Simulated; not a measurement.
Input file for the program:

Input:
```yaml
crystal:
  lattice:
    - [2.6482105599, 0.0, 0.0]
    - [0.0, 2.6482105599, 0.0]
    - [0.0, 0.0, 3.6609145444]
  atoms:
    - { symbol: B, position: [0.0, 0.5, 0.2279363259] }
    - { symbol: B, position: [0.5, 0.0, 0.7720636741] }
    - { symbol: C, position: [0.0, 0.0, 0.0] }
    - { symbol: O, position: [0.5, 0.5, 0.5] }
kpoints:
  mp_grid: { grid: [10, 10, 8] }
hamiltonian:
  xc: r2scan
  pseudopotentials: { paw: { folder: ./paw }, kind: paw }
scf:
  occupations: { method: gaussian, width: 0.01 }
relax:
  f_tol: 0.002
  max_steps: 60
  cell: { stress_tol: 0.03 }
output: { eigenvalues: true }
```

Output (shortened):

```
Pseudopotential: B, paw, valence charge 3
Pseudopotential: C, paw, valence charge 4
Pseudopotential: O, paw, valence charge 6
Functional definition: r2SCAN
Crystal: 4 atoms, lattice volume = 25.674 Å³
Basis set: ecut = 500 eV, 657 PW (Γ), exchange–correlation on 80×80×108 points (64 copies of the dense FFT grid, shifted against one another)
Bands: 12, of which v1, the nominal top of the filled ones, is band 8 counted from 1 (7 counted from 0)
Symmetry: 8 space group operations
Space group: P-4m2 (ITA 115), of the structure as read, at distance tolerance 3.0e-5 Å
k-points: 105 of 800 (time reversal used)
SCF iter   1: F=—  HF=-1138.049394 eV  |F-HF|=—  |Δ(HF+E_count)|=         —  Δρ=1.84e-1  dr2=1.23e1  dr2_τ=1.15e0  ethr=3.10e-3  ⟨swp⟩=5.0  Hψ=7152  notcnv=0
preconditioner: auto → none
SCF iter   2: F=—  HF=-1134.899598 eV  |F-HF|=—  |Δ(HF+E_count)|=    3.15e0  Δρ=1.12e-1  dr2=2.18e0  dr2_τ=4.58e-1  ethr=3.10e-3  ⟨swp⟩=3.5  Hψ=3852  notcnv=0
SCF iter   3: F=—  HF=-1134.508629 eV  |F-HF|=—  |Δ(HF+E_count)|=   3.91e-1  Δρ=3.65e-2  dr2=1.99e-1  dr2_τ=2.62e-2  ethr=3.10e-3  ⟨swp⟩=2.9  Hψ=3636  notcnv=0
SCF iter   4: F=—  HF=-1134.526804 eV  |F-HF|=—  |Δ(HF+E_count)|=   1.82e-2  Δρ=1.44e-2  dr2=3.13e-2  dr2_τ=3.67e-3  ethr=1.24e-3  ⟨swp⟩=2.0  Hψ=2521  notcnv=0
SCF iter   5: F=—  HF=-1134.530310 eV  |F-HF|=—  |Δ(HF+E_count)|=   3.51e-3  Δρ=2.32e-3  dr2=4.71e-4  dr2_τ=8.55e-5  ethr=1.96e-4  ⟨swp⟩=2.6  Hψ=2438  notcnv=0
SCF iter   6: F=—  HF=-1134.530764 eV  |F-HF|=—  |Δ(HF+E_count)|=   4.54e-4  Δρ=3.98e-4  dr2=2.17e-5  dr2_τ=1.07e-6  ethr=2.94e-6  ⟨swp⟩=2.3  Hψ=2407  notcnv=0
SCF iter   7: F=—  HF=-1134.530777 eV  |F-HF|=—  |Δ(HF+E_count)|=   1.30e-5  Δρ=3.81e-5  dr2=2.36e-7  dr2_τ=2.47e-8  ethr=1.36e-7  ⟨swp⟩=2.0  Hψ=2088  notcnv=0
SCF iter   8: F=-1134.530777 eV  HF=-1134.530777 eV  |F-HF|=5.25e-9  |Δ(HF+E_count)|=   4.11e-8  Δρ=6.67e-6  dr2=3.10e-9  dr2_τ=4.99e-10  ethr=6.25e-10  ⟨swp⟩=5.4  Hψ=6668  notcnv=0
SCF 1 converged in 8 iterations: F = -1134.530777 eV  dr2 = 3.10e-9
relax step   1: F+E_penalty+E_count = -1134.53077691 eV  Δ(F+E_penalty+E_count) = +0.000e0 eV  max|allowed force component| = 2.107e-4 eV/Å  Δτ_max = 0.0000 Å  P = +0.004 GPa  Ω = 25.674 Å³  (8 SCF iters, dr2 threshold 1.00e-7 eV, accepted)
Crystal: 4 atoms, lattice volume = 25.674 Å³
iter 1 solved again at ethr=4.88e-8 eV; its pass at ethr=3.10e-3 eV (dr2=7.81e-6 eV) is discarded
SCF iter   1: F=—  HF=-1134.530777 eV  |F-HF|=—  |Δ(HF+E_count)|=         —  Δρ=6.71e-6  dr2=3.17e-9  dr2_τ=5.10e-10  ethr=4.88e-8  ⟨swp⟩=3.4  Hψ=11193  notcnv=0
preconditioner: auto → none
SCF iter   2: F=—  HF=-1134.530777 eV  |F-HF|=—  |Δ(HF+E_count)|=   6.12e-8  Δρ=3.50e-6  dr2=8.18e-10  dr2_τ=1.69e-10  ethr=1.98e-11  ⟨swp⟩=2.6  Hψ=2148  notcnv=0
SCF iter   3: F=—  HF=-1134.530777 eV  |F-HF|=—  |Δ(HF+E_count)|=   1.92e-9  Δρ=1.80e-6  dr2=6.09e-10  dr2_τ=7.20e-11  ethr=5.11e-12  ⟨swp⟩=2.0  Hψ=2100  notcnv=0
SCF iter   4: F=-1134.530777 eV  HF=-1134.530777 eV  |F-HF|=6.82e-12  |Δ(HF+E_count)|=  9.12e-11  Δρ=1.98e-7  dr2=3.90e-12  dr2_τ=4.35e-13  ethr=1.00e-12  ⟨swp⟩=4.5  Hψ=6030  notcnv=0
SCF 2 converged in 4 iterations: F = -1134.530777 eV  dr2 = 3.90e-12
relax step   2: F+E_penalty+E_count = -1134.53077691 eV  Δ(F+E_penalty+E_count) = -8.085e-10 eV  max|allowed force component| = 1.942e-4 eV/Å  Δτ_max = 0.0000 Å  P = +0.004 GPa  Ω = 25.674 Å³  stress off target by 1.23e-2 GPa  SCF on the basis re-selected at …
basis re-selected at this cell: Δ(F+E_penalty+E_count) = -8.085e-10 eV, ΔP = +0.000 GPa vs the last step
the relaxation is at rest under the 8 symmetry operations that the run kept from its start: a minimum is not shown …
SCF converged after 4 iterations
Stability not checked: this state was not tested for a lower state beside it, because too few of the mixer's solves of this state at the end of the SCF gave a …
Free energy (F): -1134.530777 eV
Harris-Foulkes:  -1134.530777 eV  (|F-HF|=6.82e-12)
Internal energy: -1134.530777 eV  (E = F + TS)
E sigma→0 (E₀):  -1134.530777 eV
Fermi energy:    11.006730 eV
--- Per-component energies (eV) ---
  E_band       = 23.052164
  E_kinetic    = 360.518677
  E_local      = -402.618503  (includes V_loc(G=0)·N_el)
  E_nonlocal   = 90.774386
  E_hartree    = 134.904978
  E_xc         = -182.554932
  E_vxc        = -251.055492  (∫ρ·V_xc dr)
  E_paw        = -425.772989  (= ΣΔE_a)
  E_vpaw       = -58.266888  (= ΣTr[D̂ρ^β])
  E_aug_tail   = 0.000260  (compensation charges beyond the density's cutoff)
  E_vtau       = 13.889774  (kinetic-family band-sum trace: ∫τ·v_τ [+ j·A + Jᵃ·Aᵃ] dr)
  E_ewald      = -709.689055
  E_core_change = -0.093599  (= ΣΔE_core)
  E_smearing   =  0.000000  (= −TS)
  E_closure    = 0.000000  (closes the sum)
  Σ components = -1134.530777   (vs F -1134.530777, Δ=0.00e0)
  [band-id]    e_kinetic+e_local+e_nonlocal+2·e_hartree+e_vxc+e_vpaw+e_augmentation_tail+e_vtau = 23.052170   (vs E_band 23.052164, Δ=5.98e-6)
--- Forces (eV/Å), atoms counted from 1 ---
  atom   1  B      0.00000000     0.00000000    -0.00019417
  atom   2  B      0.00000000     0.00000000     0.00019417
  atom   3  C      0.00000000     0.00000000     0.00000000
  atom   4  O      0.00000000     0.00000000     0.00000000
  max |Σ_I F_I| component: 1.39e-17 eV/Å
--- Stress (GPa, compression-positive) ---
        0.000118       0.000000       0.000000
        0.000000       0.000118       0.000000
        0.000000       0.000000       0.012315
  P = ⅓ Tr σ = 0.0042 GPa (0.042 kbar)
--- Band table (eV; the first three rows and the last of 105) ---
  k-point 0: bands = ["-13.6521", "-3.9430", "0.4436", "3.6465", "3.6465", "9.9044", "9.9141", "9.9141", "12.9548", "18.5685", "18.7208", "18.7208"]
  k-point 1: bands = ["-13.6128", "-4.3138", "0.9708", "3.7191", "3.7191", "9.3622", "9.6852", "9.6852", "13.4336", "18.4207", "18.9720", "19.0360"]
  k-point 2: bands = ["-13.5139", "-5.0269", "2.1588", "3.9105", "3.9105", "8.2144", "9.1505", "9.1505", "14.4024", "17.9930", "19.5119", "19.8155"]
  k-point 104: bands = ["-11.5212", "-0.2176", "0.8319", "0.8319", "1.6800", "3.9364", "3.9364", "5.1093", "16.2569", "20.4391", "21.3057", "21.3057"]
--- Relaxed structure (1 steps of the walk, 1 accepted, 1 SCFs on fresh bases) ---
  F+E_penalty+E_count = -1134.53077691 eV   max|allowed force component| = 1.942e-4 eV/Å   (the final SCF, on the basis selected at the relaxed cell)
  cell:  # Å, volume = 25.6741 Å³
    - [2.6482105599, 0.0, 0.0]
    - [0.0, 2.6482105599, 0.0]
    - [0.0, 0.0, 3.6609145444]
  atoms:
    - { symbol: B, position: [0.0, 0.5, 0.22793632589999996] }
    - { symbol: B, position: [0.5, 0.0, 0.7720636740999999] }
    - { symbol: C, position: [0.0, 0.0, 0.0] }
    - { symbol: O, position: [0.5, 0.5, 0.4999999999999999] }
```

Cost: about 29 core-seconds (a rough figure) on shared cores.

The start of the workflow was typed in or built on a structure type; neither database checked (COD, Materials Project) lists it. Whether it is the stable phase at ambient conditions was not checked. Symmetry was held in the r²SCAN relaxation; its stability against distortions is not shown here.

Potentials: the earlier of the program's two PAW sets. The files were generated under PBE; for other functionals the program regenerates the frozen cores, and for LDA and PBEsol the local potential too.

The program is a plane-wave DFT code.
